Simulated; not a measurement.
**PaS3 in the ReO3-type structure: a workflow**

The computed numbers are results of PBEsol, scalar-relativistic (collinear spin) in a plane-wave PAW code at 420 eV, Γ-centred 6×6×6 mesh, 0.05 eV Gaussian smearing; PAW files: the program's generated set soft_2.

This is a trial structure made by placing the elements on a prototype's sites, so it needn't be the stable form. The ideal cubic cell shuts out tilts of the octahedra, which such structures often take.

The start:

```
CELL_PARAMETERS angstrom
5.76229 0.00000 0.00000
0.00000 5.76229 0.00000
0.00000 0.00000 5.76229
ATOMIC_POSITIONS crystal
Pa 0.00000 0.00000 0.00000
S 0.50000 0.00000 0.00000
S 0.00000 0.00000 0.50000
S 0.00000 0.50000 0.00000
```

Starting moments (μB, in the order of the atoms): 1.0, 0.0, 0.0, 0.0.

The runs in order:

| run | level | k-mesh | kind | V (Å³/atom) | P (GPa) | E − E(final) (meV/atom) | gap on the mesh (eV) |
| --- | --- | --- | --- | --- | --- | --- | --- |
| 1 | PBEsol | 6×6×6 | fixed cell | 47.83 | -10.0 | 380.1 | metal |
| 2 | PBEsol | 6×6×6 | fixed cell | 45.44 | -9.4 | 235.2 | metal |
| 3 | PBEsol | 6×6×6 | fixed cell | 43.17 | -8.5 | 107.5 | metal |
| 4 | PBEsol | 6×6×6 | fixed cell | 41.01 | -7.3 | 0.0 | metal |

At this volume the pressure is -7.3 GPa, so the search was stopped short, and this level's equilibrium lies at a smaller volume.

The final structure (symmetry read at 0.01 Å). It takes space group Pm-3m (No. 221, cubic). Conventional cell: a = 5.474 Å, b = 5.474 Å, c = 5.474 Å, α = 90.00°, β = 90.00°, γ = 90.00°. Around Pa (site symmetry m-3m) lie 6 S at 2.74 Å. Around S (site symmetry 4/mmm) lie 2 Pa at 2.74 Å. (Neighbours are counted to 15 % beyond the shortest distance.)

```tsv
atom	site	symmetry	x	y	z
Pa	1a	m-3m	0.0000	0.0000	0.0000
S	3d	4/mm.m	0.5000	0.0000	0.0000
```

- At the final geometry the gap, band path included, is zero (metallic) and no site carries a moment.
- The runs in the table took roughly 1.4 core-minutes.

**Reading the result.**

With 31 valence electrons in the calculation's cell and no magnetic order, the bands, two electrons each, can't all be full or empty: band theory demands a metal. (Only strong correlation, outside this picture, could make a Mott insulator of it.)

These numbers lack spin–orbit coupling. The starting moments died out; a magnetic state reached from other starts isn't excluded.
